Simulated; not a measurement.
# Property card for ScPt3

ScPt3:
Space group Pm-3m (No. 221); a = b = c = 4.005 Å, α = β = γ = 90.00°

```json
[
 {"atom": "Sc", "site": "1a", "symmetry": "m-3m", "x": "0.0000", "y": "0.0000", "z": "0.0000"},
 {"atom": "Pt", "site": "3c", "symmetry": "4/mm.m", "x": "0.0000", "y": "0.5000", "z": "0.5000"}
]
```

Space group Pm-3m (No. 221), Cu3Au type; conventional cell a = 4.005 Å, b = 4.005 Å, c = 4.005 Å, α = 90.00°, β = 90.00°, γ = 90.00°.

Method: PBE in a plane-wave PAW code. Geometry: relaxed at this level of theory. Other levels are named where they apply.

### Cell and energy

* **Volume per atom**: 16.06 Å³
* **Density**: 16.29 g/cm³
* **Formation energy from the elements (no fitted shifts)**: -1.05 eV/atom

### Electronic structure

* **Electronic character**: metallic (no gap)
* **Density of states at the Fermi level**: 0.80 states/eV per atom (mean over ±0.08 eV)

### Mechanics

Bulk modulus (Birch–Murnaghan fit): 200 GPa
Pressure derivative B′: 5.1

The workflow started from an entry of the Crystallography Open Database (COD). Whether it is the stable phase at ambient conditions was not checked. The PBE relaxation kept the symmetry of its start; whether a distortion lowers the energy is not shown. The run is not spin-polarised. The references are the lowest solids computed at this level, not always the standard phases. Spin–orbit coupling is left out wherever it is not named.

Potentials: the later of the program's two PAW sets.
